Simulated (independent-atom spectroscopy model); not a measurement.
## Microprobe k-ratios of HfBrN

Material: HfBrN, density 7.141 g/cm³ (from a cell in the Crystallography Open Database). Simulated microprobe data: single-scattering Monte Carlo (8000 tracks, Dirac elastic cross sections, Joy-Luo stopping), k-ratios against notional pure-element standards, absorption on the way out, no fluorescence or Coster-Kronig feeding. H to Be give no line. Absorption of lines under 1 keV comes from tables that are poor there, so their k-ratios are uncertain by tens of per cent; lines near an edge of the matrix are ill-defined too.

Beam 10 keV at normal incidence, take-off angle 40°.

```
 line  mass share (%)  k-ratio  k / mass fraction  escaping fraction  mean depth (nm)
Hf Mα            65.5    0.522               0.80               0.74              130
Br Lα            29.3    0.303               1.03               0.83              130
 N Kα             5.1   0.0262               0.51               0.25              150
```

Run: 0.28 s of CPU time on 1 thread of Intel(R) Xeon(R) Processor @ 2.60GHz (shared host), peak memory 0.87 GiB. The time includes the standards where they had not yet been cached.
